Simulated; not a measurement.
TiRu:
```xyz
2
Lattice="3.0812 0.0000 0.0000 0.0000 3.0812 0.0000 0.0000 0.0000 3.0812" Properties=species:S:1:pos:R:3 pbc="T T T"
Ti     0.0000     0.0000     0.0000
Ru     1.5406     1.5406     1.5406
```

Relaxed with PBE. Special points in fractions of this cell's reciprocal vectors: Γ (0.000, 0.000, 0.000); X (0.000, 0.500, 0.000); M (0.500, 0.500, 0.000); R (0.500, 0.500, 0.500).

Task: List the band energies nearest the Fermi level at these points for PBE (plane waves, PAW).

Result: In eV from the Fermi level; about four levels below and three above (degenerate sets whole), none deeper than 8.9 eV; points with the same levels are listed once.

```csv
k,below,above
Γ,-4.93 -4.93 -1.55 -1.55 -1.55,1.41 1.41 3.09 3.09 3.09
X,-1.80 -1.80 -0.96 -0.63,0.56 0.56 1.74
M,-5.01 -4.77 -3.11 -3.11,0.39 0.83 1.18 1.18
R,-3.49 -3.49 -3.49 -1.49 -1.49 -1.49,0.47 0.47 2.78 2.78
```

Space group Pm-3m (CsCl type). The first step of the workflow began from a Materials Project structure, measured or hypothetical; the Crystallography Open Database files this formula in space group No. 221, but the cells were not matched. Whether it is the stable phase at ambient conditions was not checked. The PBE relaxation kept the symmetry of its start; whether a distortion lowers the energy is not shown. No spin polarisation was allowed. Spin–orbit coupling is left out wherever it is not named.

Potentials: the later of the program's two PAW sets.
